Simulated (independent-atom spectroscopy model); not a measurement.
**X-ray reflectivity of MoSe₂ / GaP / BN / GaAs / MgO**

Model calculation of the specular X-ray reflectivity by Parratt recursion with Névot-Croce roughness and Henke factors; no beam divergence or background; θ is the grazing angle of incidence, not 2θ. Photon energy 8047.8 eV; layers from the top.

| layer | density (g/cm³) | thickness (nm) | roughness of its top (nm) |
| --- | --- | --- | --- |
| MoSe₂ | 6.11 | 25.6 | 0.34 |
| GaP | 4.09 | 32.3 | 0.87 |
| BN | 1.83 | 46.6 | 0.57 |
| GaAs | 4.63 | 1.9 | 0.63 |
| MgO | 3.58 | substrate | 0.33 |

(θ (°), log₁₀ R): (0.060, -0.01), (0.070, -0.01), (0.080, -0.01), (0.090, -0.01), (0.100, -0.01), (0.110, -0.01), (0.120, -0.02), (0.130, -0.02), (0.140, -0.02), (0.150, -0.02), (0.160, -0.02), (0.170, -0.02), (0.180, -0.03), (0.190, -0.03), (0.200, -0.03), (0.210, -0.03), (0.220, -0.04), (0.230, -0.04), (0.240, -0.04), (0.250, -0.05), (0.260, -0.05), (0.270, -0.06), (0.280, -0.07), (0.290, -0.08), (0.300, -0.10), (0.310, -0.11), (0.320, -0.15), (0.330, -0.23), (0.340, -0.32), (0.350, -0.52), (0.360, -0.73), (0.370, -0.92), (0.380, -1.57), (0.390, -0.98), (0.400, -0.84), (0.410, -1.03), (0.420, -1.13), (0.430, -1.14), (0.440, -1.41), (0.450, -1.46)

The reflectivity stays below one half from 0.34° on. Away from its ends the grid shows 1 minimum deeper than 0.02 in log₁₀ R, and log₁₀ R is -1.5 at 0.45°.
